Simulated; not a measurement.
# Energy ranking of LiZrN structures

Level of theory: DFT PBE, scalar-relativistic, plane waves, PAW. Settings: cutoff 420 eV, Γ-centred meshes spaced at most about 0.3 Å⁻¹, and about 0.25 Å⁻¹ or finer for metals (2π included), Gaussian smearing. No spin polarisation.

The zero of energy is the elements' standard structures at the same level (N₂ as a molecule); no fitted shifts are applied.

Temperature and zero-point effects are left out. The comparison covers the computed candidates alone. The k mesh leaves some 4 meV/atom of noise in the energy of each metallic cell.

Invented guesses were relaxed alike, and ends that match in structure were merged. ΔE counts from the first row. Coordination counts N atoms around Li and Zr (those within 1.25 times the shortest such distance or 1.15 times the sum of covalent radii, 1.27 where that leaves under three; the shortest distance is added where it exceeds 1.18 times the sum of covalent radii). The ends were matched against large subsets of the Crystallography Open Database and the Materials Project, so a missing match doesn't prove that a structure is unreported.

```csv
#,reached from,type and space group,atoms,Å³/atom,coordination,ΔE (meV/atom),gap on mesh (eV),in databases
1,"a relaxed cell, shaken at random and relaxed again",Cmmm (No. 65),6,13.6,"Li 2, Zr 4",0,0.00,no match
2,random cell,P4/mmm (No. 123),3,13.6,"Li 2, Zr 4",3,0.00,no match
3,TiClO type (Pmmn),Pmmn (No. 59),6,16.4,"Li 2 from 3.1 Å, Zr 5",99,0.00,no match
4,TmClO type (P4/nmm),P4/nmm (No. 129),6,18.9,"Li 4 from 3.5 Å, Zr 4",218,0.00,no match
5,EuNiP type (P-6m2),P-6m2 (No. 187),3,10.5,"Li 3, Zr 6",383,0.00,no match
6,LaCuSn type (P-6m2),P-6m2 (No. 187),3,19.3,"Li 6 from 3.3 Å, Zr 3",432,0.00,no match
7,KTeAu type (P6_3/mmc),P6_3/mmc (No. 194),6,20.1,"Li 6 from 3.4 Å, Zr 3",464,0.00,no match
8,YCoC type (P4_2/mmc),P4_2/mmc (No. 131),6,17.6,"Li 4 from 2.6 Å, Zr 2",851,0.00,no match
```

The first two are tied within the noise. The first: Space group Cmmm (No. 65), orthorhombic, a = 6.302 Å, b = 8.216 Å, c = 3.152 Å. Around Li lie 2 N at 2.06 Å, 1 Li at 2.93 Å, 8 Zr at 3.02–3.05 Å, 2 Li at 3.15 Å and 1 Li at 3.37 Å; Zr has 4 N at 2.23 Å, 8 Li at 3.02–3.05 Å and 4 Zr at 3.15–3.16 Å; around N lie 2 Li at 2.06 Å and 4 Zr at 2.23 Å. Its energy over the elements is −1.00 eV/atom. It lies below the elements, which doesn't yet make it stable against other compounds or structures. An observed structure of this formula, if there is one, may be missing.

```xyz
6
Lattice="3.1510 -4.1079 0.0000 3.1510 4.1079 0.0000 0.0000 0.0000 3.1515" Properties=species:S:1:pos:R:3 pbc="T T T"
Li    1.6850    0.0000    1.5758
Li    4.6170    0.0000    1.5758
Zr    3.1510   -2.1627    0.0000
Zr    3.1510    2.1627    0.0000
N     1.5755   -2.0539    1.5758
N     1.5755    2.0539    1.5758
```

The second: Space group P4/mmm (No. 123), tetragonal, a = 3.156 Å, c = 4.098 Å. Li has 2 N at 2.05 Å, 8 Zr at 3.03 Å and 4 Li at 3.16 Å; Zr has 4 N at 2.23 Å, 8 Li at 3.03 Å and 4 Zr at 3.16 Å; N is surrounded by 2 Li at 2.05 Å and 4 Zr at 2.23 Å. Counting N atoms around Li and Zr, the first and the second both have Li 2, Zr 4. The first is the arrangement of the second in a distorted form. Shaken at random and relaxed again, row 4 came back. Shaken at random and relaxed again, row 5 came back. Cells without such a test can be saddle points.
